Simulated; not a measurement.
LaN (rock salt, Fm-3m), r²SCAN (plane waves, PAW). The conduction-band minimum lies at X, with 3 equivalent valleys. Second derivatives d²E/dk² of the lowest band at one valley (eV·Å²), along Cartesian directions:

| direction | d²E/dk² |
|---|---|
| [100] | 5.706 |
| [010] | 50.71 |
| [001] | 50.71 |
| [110] | 28.21 |
| [101] | 28.21 |
| [011] | 50.70 |

Find the principal effective masses, the density-of-states mass and the conductivity mass.

Off-diagonal terms follow from H_xy = H[110] − (H_xx + H_yy)/2, and m*/mₑ = 7.620 eV·Å² over each eigenvalue: 0.15, 0.15, 1.3. One valley's DOS mass (m₁m₂m₃)^(1/3) = 0.31, conductivity mass 3/(Σ 1/mᵢ) = 0.21 mₑ.

What effective density of states Nc follows at 300 K for parabolic valleys?

Nc = 2.509e19 × 3 × (0.31)^(3/2) ≈ 1.3e19 cm⁻³.

The start of the workflow was typed in or built on a structure type; the Crystallography Open Database files this formula in space group No. 225, but the cells were not matched. Whether it is the stable phase at ambient conditions was not checked. The cell was relaxed with r²SCAN under the symmetry of its start; whether a distortion lowers the energy is not shown. Scalar-relativistic: spin–orbit coupling is off unless named, which matters more the heavier the elements.

Potentials: the later of the program's two PAW sets.

Edges and masses are those of Kohn–Sham bands, whose gap is no quasiparticle gap.
